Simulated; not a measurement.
A plane-wave DFT run (scalar-relativistic PAW potentials unless the input names others): input and command.

```yaml
crystal:
  lattice:
    - [2.6791564167, -4.2337206167, 0.0]
    - [2.6791564167, 4.2337206167, 0.0]
    - [0.0, 0.0, 6.0474004417]
  atoms:
    - { symbol: CSx, position: [0.0, 0.0, 0.5] }
    - { symbol: In, position: [0.5, 0.5, 0.0] }
    - { symbol: F, position: [0.0, 0.0, 0.0] }
    - { symbol: F, position: [0.0, 0.5, 0.5] }
    - { symbol: F, position: [0.5, 0.0, 0.5] }
basis:
  ecutwfc: 420
kpoints:
  mp_grid: { grid: [8, 8, 8] }
hamiltonian:
  xc: pbe
scf:
  occupations: { method: gaussian, width: 0.1 }
  max_iter: 50
output:
  forces: true
  eigenvalues: true
  stress: true
```

```bash
dft run input.yaml --threads 1 --pin off --max-ram 2560MiB --backend cpu --events-out ev --progress --plain --runs-dir out
```

Task: What will the program do with this input?

Result: The program refuses it, because of an unknown element (crystal.atoms[0].symbol: "Cs" → "CSx"). With the sound run's settings it is accepted.

Abridged log:
```
Error: YAML parse error: error: line 7 column 17: `CSx` is not an element symbol (H … Og, case-exact)
 --> <input>:7:17
  |
5 |     - [0.0, 0.0, 6.0474004417]
6 |   atoms:
7 |     - { symbol: CSx, position: [0.0, 0.0, 0.5] }
  |                 ^ `CSx` is not an element symbol (H … Og, case-exact)
8 |     - { symbol: In, position: [0.5, 0.5, 0.0] }
9 |     - { symbol: F, position: [0.0, 0.0, 0.0] }
  |
```